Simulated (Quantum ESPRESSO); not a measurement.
LiBH₄: field gradients at the nuclei

```
LiBH4
1.0
    4.07291     0.00000     0.00000
   -0.00026     4.08036     0.00000
   -0.01060    -0.01912     5.06664
Li B H
2 2 8
Cartesian
  4.03909   0.04283   0.00405
  2.01146   1.99958   2.54193
  2.04078   2.02258   0.01368
  4.05091   0.00268   2.53383
 -0.00372   3.08436   3.24012
  0.96960  -0.00527   1.82855
  4.06410   1.01901   3.20668
  2.02592   0.98464   4.42115
  1.03454   2.05017   0.70477
  3.04860   2.04323   0.70426
  2.03078   3.00174   4.37201
  3.02485   4.06555   1.87060
```
The cell comes from the Materials Project (a computed structure). It is LiBH4 in P1; whether this form has been observed was not checked. Stability against distortions was not tested. Forces on the atoms reach 0.19 eV/Å at this level.

Principal values are ordered |Vxx| ≤ |Vyy| ≤ |Vzz|, η = (Vxx − Vyy)/Vzz, and C_Q = eQVzz/h is given by its size. Cores are frozen. Against all-electron runs on small test molecules, this scheme's |Vzz| missed by −3 to +1 % on H. The structure is static (0 K, no zero-point motion).

Quadrupole moments taken as inputs (sizes, barn, from the tables of PySCF and pymatgen): ⁷Li 0.0401, ¹¹B 0.0406, ²H 0.00286.

Problem. What do the calculations give at each independent site (field gradients by PBE PAW (JTH datasets; density from pw.x of a modified build of Quantum ESPRESSO, gradients reconstructed from it by a script), 30 Ha, k-mesh 6×6×5 through Γ)?

Solution. 
```csv
site,site symmetry,Vzz (a.u.),η_Q,∣C_Q∣ (MHz)
Li1 (atom 1),1,under 0.02,–,under 0.19 (⁷Li)
Li2 (atom 2),1,under 0.02,–,under 0.19 (⁷Li)
B1 (atom 3),1,under 0.02,–,under 0.19 (¹¹B)
B2 (atom 4),1,under 0.02,–,under 0.19 (¹¹B)
H1 (atom 5),1,0.175,0.06,0.12 (²H)
H2 (atom 6),1,0.180,0.06,0.12 (²H)
H3 (atom 7),1,0.179,0.04,0.12 (²H)
H4 (atom 8),1,0.184,0.03,0.12 (²H)
H5 (atom 9),1,0.177,0.06,0.12 (²H)
H6 (atom 10),1,0.176,0.05,0.12 (²H)
H7 (atom 11),1,0.174,0.07,0.12 (²H)
H8 (atom 12),1,0.176,0.04,0.12 (²H)
```
